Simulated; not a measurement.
**Computed properties of Pd**

Pd:
```
CELL_PARAMETERS angstrom
      2.75940     0.00000     0.00000
     -1.37970     2.38971     0.00000
      0.00000     0.00000     9.09703
ATOMIC_POSITIONS crystal
  Pd 0.00000 0.00000 0.00000
  Pd 0.00000 0.00000 0.50000
  Pd 0.33333 0.66667 0.25000
  Pd 0.66667 0.33333 0.75000
```
The run started spin-polarised and ended ferromagnetic.

Space group P6_3/mmc (No. 194), dhcp (α-La type); conventional cell a = b = 2.7594 Å, c = 9.0970 Å, α = β = 90.00°, γ = 120.00°.

Method: plane-wave PAW r²SCAN. Geometry: relaxed at this level of theory. Other levels are named where they apply.

**Cell and energy**

| Item | Value |
|---|---|
| Volume per atom | 15.00 Å³ |
| Density | 11.78 g/cm³ |

**Electronic structure**

| Item | Result |
|---|---|
| Electronic character | metallic (no gap) |
| Density of states at the Fermi level | 1.3 states/eV per atom (mean over ±0.08 eV) |

**Magnetism**

| Property | Result |
|---|---|
| Magnetic order | ferromagnetic |
| Net moment | 0.43 μB per atom |

**Mechanics**

| Property | Result |
|---|---|
| Bulk modulus (Birch–Murnaghan fit) | 182 GPa |
| Pressure derivative B′ | 5.5 |

The first step of the workflow began from a Materials Project structure, measured or hypothetical; the Crystallography Open Database copy checked does not list it. It is not the phase usual at ambient conditions (space group No. 225). The r²SCAN relaxation kept the symmetry of its start; its stability against distortions is not shown here. The final state is ferromagnetic, the only order run, not a proven ground state. Other orbital occupations within this spin state were not tried. Axis ratios of metals converge slowly with the k-mesh, so a and c are less sure than the volume. Spin–orbit coupling is left out wherever it is not named.

Potentials: the later of the program's two PAW sets.
